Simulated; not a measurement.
Data:

FeSi2:
```xyz
3
Lattice="2.6846 0.0000 0.0000 0.0000 2.6846 0.0000 0.0000 0.0000 5.1000" Properties=species:S:1:pos:R:3 pbc="T T T"
Fe     1.3423     1.3423     0.0000
Si     0.0000     0.0000     1.3809
Si     0.0000     0.0000     3.7191
```
The run is spin-polarised, in the one order tried: ferromagnetic.

This is the r²SCAN-relaxed structure.

Task: All from plane-wave PAW r²SCAN, unless another level is named. Predict the Bader charges.

Result: Fe -0.54, Si +0.27 e.

Space group P4/mmm. The workflow started from an entry of the Crystallography Open Database (COD), which files this formula under 2 space groups. Its standing as an ambient phase is unchecked. The r²SCAN relaxation kept the symmetry of its start; its stability against distortions is not shown here. Magnetic state: ferromagnetic, the only order run, not a proven ground state. The cell computed holds one magnetic atom, so no antiferromagnetic order was within reach. Other orbital occupations within this spin state were not tried. For itinerant 3d metals, meta-GGAs of the SCAN family and hybrids are commonly reported to give too large moments.

Potentials: the later of the program's two PAW sets.
